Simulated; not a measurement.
Phonons of a relaxed structure of Pb by density-functional perturbation theory (low response-accuracy setting, no LO–TO term) at Γ and zone-boundary points with q components 0 or ½ of the primitive reciprocal vectors. These are PBEsol (plane waves to 420 eV, PAW, scalar-relativistic) values and carry that method's errors. Γ-centred k-mesh 16×16×8, Fermi–Dirac smearing 0.05 eV. The values are rounded to 5 cm⁻¹; in metals and narrow-gap cells they move by 10 % and more with mesh and smearing.

```yaml
crystal:
  lattice:
    - [3.47215, 0.00000, 0.00000]
    - [-1.73608, 3.00697, 0.00000]
    - [0.00000, 0.00000, 5.72792]
  atoms:
    - { symbol: Pb, position: [0.33333, 0.66667, 0.25000] }
    - { symbol: Pb, position: [0.66667, 0.33333, 0.75000] }
```

Space group P6₃/mmc (No. 194), hcp (Mg type).

### Question
Are there soft modes? Where, and how strong?

### Answer
The softest modes are a degenerate optical pair at Γ, slightly imaginary at about 5i cm⁻¹. That is within the 15i cm⁻¹ that we allow for numerical noise, so these data cannot settle whether the structure is stable against them. Other wavevectors were not sampled.

### Question
Give the phonon wavenumbers.

### Answer
| q | wavenumbers (cm⁻¹; i marks imaginary) |
|---|---|
| Γ | 5i (×2), 0 (×3), 75 |
| M (½, 0, 0) | 25 (×2), 40, 60 (×2), 75 |
| A (0, 0, ½) | 10 (×4), 60 (×2) |
| L (½, 0, ½) | 40 (×2), 45 (×2), 70 (×2) |

The run was not spin-polarised.

The relaxed structure has the type that Pb is known to take under pressure; here it was relaxed at zero pressure, from a generated start.
